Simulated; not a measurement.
**Be started in the widest void in rocksalt PbS, 65 atoms, charge 0**

These are results of DFT, PBEsol, PAW, plane waves, not measurements.

Command:

```sh
dft run in.yaml --threads 4 --pin off --max-ram 61750MiB --runs-dir r --events-out ev --progress --plain --backend cuda --devices 0, --max-vram 37GiB
```

The input less its lattice and atoms:

```yaml
crystal:
  symmetry: { detect: false }
kpoints:
  mp_grid: { grid: [1, 1, 1], shift: [0.25, 0.25, 0.25] }
hamiltonian:
  xc: pbesol
scf:
  occupations: { method: fermi_dirac, width: 0.01 }
relax:
  f_tol: 0.03
  max_steps: 80
  escape_saddle: false
  adjacent_minimum: "off"
output:
  forces: true
  eigenvalues: true
  populations: true
  write_density: true
  write_potential: true
  elf: true
  volumetric_format: npy
```

Start:

```
S Pb Be
1.0
    11.80000    0.00000    0.00000
     0.00000   11.80000    0.00000
     0.00000    0.00000   11.80000
S Pb Be
32 32 1
Direct
  0.25513 0.99636 0.99985
  0.24855 0.99922 0.50356
  0.24934 0.50148 0.99872
  0.25075 0.49898 0.49921
  0.75158 0.00363 0.00233
  0.74753 0.00068 0.49900
  0.74733 0.50038 0.99871
  0.74863 0.49752 0.49834
  0.99834 0.24865 0.00008
  0.00118 0.25172 0.50139
  0.00071 0.74931 0.99955
  0.00063 0.75026 0.49886
  0.50205 0.25026 0.99927
  0.50299 0.24886 0.49805
  0.50061 0.74846 0.00091
  0.50034 0.74938 0.49778
  0.99928 0.00173 0.25240
  0.00127 0.00059 0.74893
  0.99903 0.49998 0.25236
  0.99841 0.49818 0.74706
  0.50227 0.00197 0.24795
  0.49923 0.99800 0.75096
  0.50118 0.50196 0.24732
  0.50214 0.50061 0.74882
  0.25112 0.25216 0.24984
  0.25169 0.25162 0.74921
  0.24976 0.75129 0.25073
  0.25138 0.75130 0.75189
  0.74807 0.24803 0.24669
  0.75243 0.25218 0.75250
  0.74885 0.75437 0.25084
  0.75128 0.75070 0.75162
  0.99881 0.00428 0.99816
  0.00089 0.99775 0.50045
  0.99839 0.50023 0.00072
  0.00329 0.50414 0.50150
  0.50433 0.00168 0.99908
  0.49747 0.99991 0.50353
  0.50314 0.50202 0.00020
  0.49965 0.49741 0.50049
  0.25205 0.24992 0.99942
  0.25223 0.24798 0.50054
  0.24868 0.75091 0.99886
  0.24845 0.74902 0.49882
  0.75055 0.25101 0.00010
  0.74929 0.25014 0.49791
  0.75175 0.74994 0.00091
  0.75026 0.75089 0.50267
  0.24799 0.99856 0.24720
  0.25070 0.00193 0.75059
  0.25040 0.49941 0.25267
  0.25105 0.50369 0.74787
  0.75174 0.99860 0.24874
  0.74930 0.99818 0.74711
  0.74641 0.49955 0.24934
  0.75205 0.49807 0.75117
  0.99845 0.24920 0.24872
  0.00019 0.24962 0.74955
  0.99852 0.75206 0.24786
  0.99905 0.74922 0.74795
  0.49895 0.24623 0.25190
  0.50075 0.24932 0.74962
  0.50280 0.74599 0.25173
  0.50228 0.75057 0.75134
  0.37265 0.37565 0.37524
```

Steps:

| step | energy less the first (eV) | largest force component (eV/Å) |
| --- | --- | --- |
| start | 0.000 | 1.091 |
| 1 | -0.775 | 0.302 |
| 2 | -1.439 | 0.548 |
| 3 | -1.945 | 0.260 |
| 4 | -2.026 | 0.495 |
| 5 | -2.051 | 0.233 |
| 6 | -2.166 | 0.128 |
| 7 | -2.180 | 0.061 |
| 8 | -2.183 | 0.036 |
| 9 | -2.186 | 0.009 |

A structure on the way, about -2.05 eV from the start:

```xyz
65
Lattice="11.8000 0.0000 0.0000 0.0000 11.8000 0.0000 0.0000 0.0000 11.8000" Properties=species:S:1:pos:R:3 pbc="T T T"
S     2.9546   11.7498   11.7306
S     2.9517   11.6449    5.8118
S     2.9419    5.8174   11.6375
S     3.2083    5.6892    5.6927
S     8.8652   11.7299   11.7244
S     8.8286    0.0159    5.8471
S     8.8426    5.8482    0.0186
S     9.0114    5.8988    5.8792
S    11.7479    2.9695   11.7350
S    11.6464    2.9363    5.8096
S    11.7290    8.8697   11.7347
S    11.7984    8.8265    5.8411
S     5.8225    2.9385   11.6265
S     5.6956    3.1819    5.6995
S     5.8578    8.8257    0.0125
S     5.8729    9.0198    5.8928
S    11.7476   11.7368    2.9568
S    11.7354   11.7340    8.8641
S    11.6336    5.8277    2.9330
S     0.0137    5.8543    8.8312
S     5.8218   11.6497    2.9489
S     5.8520    0.0077    8.8238
S     5.6996    5.6936    3.1910
S     5.8787    5.8720    9.0019
S     3.2028    3.1925    3.1970
S     3.0337    3.0263    9.0361
S     3.0298    9.0446    3.0304
S     3.0433    8.9107    8.9015
S     9.0456    3.0222    3.0245
S     8.9013    3.0318    8.9101
S     8.9315    8.8948    3.0463
S     8.9519    8.9495    8.9522
Pb   11.7871   11.7949   11.7823
Pb   11.7559   11.7560    5.8794
Pb   11.7655    5.8925   11.7531
Pb    0.0716    5.8509    5.8518
Pb    5.8833   11.7555   11.7552
Pb    5.8584    0.0760    5.8518
Pb    5.8619    5.8593    0.0673
Pb    6.1581    6.1627    6.1538
Pb    2.9341    2.9327    0.0904
Pb    2.7259    2.7313    6.1296
Pb    2.9329    8.8674   11.7924
Pb    2.9675    8.7912    5.9011
Pb    8.8704    2.9241   11.7940
Pb    8.7929    2.9784    5.9004
Pb    8.8394    8.8351    0.0533
Pb    8.9012    8.9110    5.9451
Pb    2.9289    0.0946    2.9164
Pb    2.9266   11.7960    8.8556
Pb    2.7332    6.1327    2.7270
Pb    2.9734    5.9061    8.7883
Pb    8.8642   11.7887    2.9207
Pb    8.8386    0.0485    8.8296
Pb    8.7850    5.8968    2.9745
Pb    8.9090    5.9373    8.9065
Pb    0.0977    2.9294    2.9224
Pb   11.7934    2.9285    8.8568
Pb    0.0061    8.8617    2.9223
Pb    0.0523    8.8391    8.8357
Pb    6.1424    2.7252    2.7157
Pb    5.9064    2.9697    8.7803
Pb    5.9069    8.7913    2.9754
Pb    5.9444    8.9027    8.9113
Be    4.4563    4.4409    4.4455
```

End:

```
S Pb Be
1.0
    11.80000    0.00000    0.00000
     0.00000   11.80000    0.00000
     0.00000    0.00000   11.80000
S Pb Be
32 32 1
Direct
  0.24900 0.99765 0.99747
  0.24774 0.98885 0.49695
  0.24766 0.49711 0.98851
  0.26898 0.48120 0.48083
  0.74894 0.99798 0.99773
  0.74700 0.00147 0.49741
  0.74693 0.49765 0.00124
  0.76032 0.50056 0.50032
  0.99786 0.24885 0.99743
  0.98896 0.24753 0.49690
  0.99816 0.74879 0.99779
  0.00167 0.74679 0.49745
  0.49731 0.24746 0.98852
  0.48126 0.26885 0.48083
  0.49784 0.74671 0.00128
  0.50076 0.76019 0.50036
  0.99793 0.99770 0.24860
  0.99821 0.99798 0.74855
  0.98900 0.49718 0.24724
  0.00168 0.49766 0.74649
  0.49742 0.98885 0.24727
  0.49790 0.00146 0.74654
  0.48140 0.48122 0.26853
  0.50075 0.50054 0.75989
  0.27190 0.27179 0.27138
  0.25468 0.25446 0.76333
  0.25466 0.76370 0.25431
  0.25584 0.75342 0.75325
  0.76385 0.25443 0.25423
  0.75366 0.25560 0.75320
  0.75364 0.75340 0.25542
  0.75499 0.75474 0.75454
  0.99895 0.99878 0.99848
  0.99555 0.99538 0.49821
  0.99557 0.49848 0.99506
  0.00360 0.49617 0.49595
  0.49862 0.99535 0.99510
  0.49641 0.00336 0.49594
  0.49639 0.49625 0.00317
  0.52002 0.51986 0.51958
  0.25019 0.25001 0.00593
  0.23160 0.23149 0.51866
  0.24936 0.75274 0.99843
  0.25200 0.74619 0.49949
  0.75292 0.24913 0.99843
  0.74645 0.25180 0.49948
  0.75056 0.75037 0.00244
  0.75561 0.75541 0.50260
  0.25016 0.00619 0.24971
  0.24932 0.99864 0.75247
  0.23165 0.51899 0.23112
  0.25203 0.49967 0.74594
  0.75289 0.99864 0.24888
  0.75060 0.00264 0.75010
  0.74637 0.49966 0.25160
  0.75564 0.50278 0.75516
  0.00637 0.24998 0.24975
  0.99887 0.24913 0.75244
  0.99888 0.75272 0.24892
  0.00289 0.75037 0.75019
  0.51917 0.23145 0.23114
  0.49993 0.25181 0.74597
  0.49986 0.74621 0.25162
  0.50298 0.75539 0.75523
  0.37627 0.37611 0.37572
```

Self-consistency was reached.

Time: 42 s of wall time on one NVIDIA H100 with 4 processor threads, on a host shared with other runs; peak host memory 1.5 GiB.

(1) How much energy did the relaxation gain, and which atom moved most?

The run had no spin, and a state with a moment may lie lower. The one k point has no symmetry partners, which can distort the end along one axis.

Answers

(1) 2.19 eV in 9 steps, from a start with small random displacements (neighbours that lie too close to an added atom are first pushed off); atom 40 (Pb) moved 0.42 Å, the median atom 0.08 Å (drift of the whole cell removed).
